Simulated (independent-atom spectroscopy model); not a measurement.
X-ray reflectivity of Bi₂Se₃ / WO₃ / SrTiO₃

Calculated: specular X-ray reflectivity by Parratt recursion with Névot-Croce roughness and Henke factors; no beam divergence or background; θ is the grazing angle of incidence, not 2θ. Photon energy 8047.8 eV; layers from the top.

| layer | density (g/cm³) | thickness (nm) | roughness of its top (nm) |
| --- | --- | --- | --- |
| Bi₂Se₃ | 6.78 | 7.53 | 0.66 |
| WO₃ | 6.37 | 4.87 | 0.81 |
| SrTiO₃ | 5.12 | substrate | 0.62 |

| θ (°) | log₁₀ R |
| --- | --- |
| 0.1 | -0.02 |
| 0.15 | -0.04 |
| 0.2 | -0.06 |
| 0.25 | -0.08 |
| 0.3 | -0.16 |
| 0.35 | -0.59 |
| 0.4 | -1.02 |
| 0.45 | -1.43 |
| 0.5 | -1.75 |
| 0.55 | -1.96 |
| 0.6 | -2.13 |
| 0.65 | -2.32 |
| 0.7 | -2.55 |
| 0.75 | -2.79 |
| 0.8 | -2.95 |
| 0.85 | -3.02 |
| 0.9 | -3.08 |
| 0.95 | -3.17 |
| 1 | -3.32 |
| 1.05 | -3.52 |
| 1.1 | -3.72 |
| 1.15 | -3.87 |
| 1.2 | -3.95 |
| 1.25 | -4.01 |
| 1.3 | -4.10 |
| 1.35 | -4.24 |
| 1.4 | -4.41 |
| 1.45 | -4.56 |
| 1.5 | -4.67 |
| 1.55 | -4.72 |
| 1.6 | -4.78 |
| 1.65 | -4.89 |
| 1.7 | -5.04 |
| 1.75 | -5.24 |
| 1.8 | -5.43 |
| 1.85 | -5.54 |
| 1.9 | -5.58 |
| 1.95 | -5.63 |
| 2 | -5.71 |
| 2.05 | -5.86 |

The reflectivity stays below one half from 0.35° on. Away from its ends the grid shows no minima deeper than 0.02 in log₁₀ R, and log₁₀ R is -5.9 at 2.05°.
